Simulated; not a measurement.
Monolayer Hf (flat triangular-type, P6/mmm in the vacuum cell, 1 atoms) under equal strain ε along x and y, atoms relaxed, r²SCAN+D4 (plane waves, PAW). Strained cells keep size and symmetry, so buckling is not allowed; words on stability below refer to the unstrained layer. The magnetic moment is 0.32 μB per cell at 0 and 2 % strain but 1.43 μB at 4 %, so the last row belongs to another magnetic state.

| ε (%) | tension xx (N/m) |
|---|---|
| -4 | ? |
| -2 | -2.03 |
| 0 | 0.00 |
| 2 | 1.90 |
| 4 | 1.63 |

### Question
Fit the shown tensions and predict the withheld one.

### Answer
A parabola gives σ = 0.31 + 93.2ε + (-1437)ε² N/m. It runs through two magnetic states, so its slope and curvature are not elastic constants of either, and the prediction under compression is unreliable. At ε = -0.04 that is -5.72 N/m. The run itself gave -4.43 N/m.

The layer was typed in or built on a layer type; whether it exists free-standing was not checked. It is flat by the symmetry kept. The r²SCAN+D4 relaxation kept the symmetry of its start; whether a distortion lowers the energy is not shown. The final state is ferromagnetic, the only order run, not a proven ground state. The cell computed holds one magnetic atom, so no antiferromagnetic order was within reach. Other orbital occupations within this spin state were not tried. The pairwise dispersion correction was not fitted to metals. Scalar-relativistic: spin–orbit coupling is off unless named, which matters more the heavier the elements.

Potentials: the later of the program's two PAW sets.
